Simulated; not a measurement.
Ga:
```xyz
4
Lattice="2.2397 -3.7981 0.0000 2.2397 3.7981 0.0000 0.0000 0.0000 4.4858" Properties=species:S:1:pos:R:3 pbc="T T T"
Ga     2.2397    -1.1845     1.8689
Ga     2.2397     1.1845     2.6169
Ga     2.2397    -2.6136     4.1118
Ga     2.2397     2.6136     0.3740
```

Relaxed with PBEsol. Special points in fractions of this cell's reciprocal vectors: Γ (0.000, 0.000, 0.000); Y (-0.500, 0.500, 0.000); C0 (-0.337, 0.663, 0.000); Σ0 (0.337, 0.337, 0.000); Z (0.000, 0.000, 0.500); A0 (0.337, 0.337, 0.500); E0 (-0.337, 0.663, 0.500); T (-0.500, 0.500, 0.500); S (0.000, 0.500, 0.000); R (0.000, 0.500, 0.500).

Problem. List the band energies nearest the Fermi level at these points for PBEsol (plane waves, PAW).

Solution. In eV from the Fermi level; about four levels below and three above (degenerate sets whole), none deeper than 8.9 eV; points with the same levels are listed once.

```json
[
 {"k": "Γ", "below": "-3.76 -1.76 -1.68 -0.74", "above": "0.92 1.00 1.08"},
 {"k": "Y", "below": "-4.10 -3.35 -1.69 -1.55", "above": "1.11 1.23 3.47"},
 {"k": "C0", "below": "-1.08 -1.05 -0.14 -0.04", "above": "1.04 2.05 2.86"},
 {"k": "Z", "below": "-0.04 -0.04 0.00 0.00", "above": "0.10 0.10 2.11 2.11"},
 {"k": "A0", "below": "-6.08 -6.08 -3.70 -3.70", "above": "4.19 4.19 5.21 5.21"},
 {"k": "T", "below": "-1.29 -1.29 -0.93 -0.93", "above": "6.86 6.86 8.08 8.08"},
 {"k": "S", "below": "-3.43 -3.43 -1.37 -1.37", "above": "0.77 0.77 4.25 4.25"},
 {"k": "R", "below": "-6.33 -6.33 -1.55 -1.55", "above": "0.55 0.55 7.35 7.35"}
]
```

Space group Cmce (α-Ga). Symmetry was held in the PBEsol relaxation. Spin–orbit coupling is left out wherever it is not named.

Potentials: the earlier of the program's two PAW sets. The files were generated under PBE; for other functionals the program regenerates the frozen cores, and for LDA and PBEsol the local potential too.
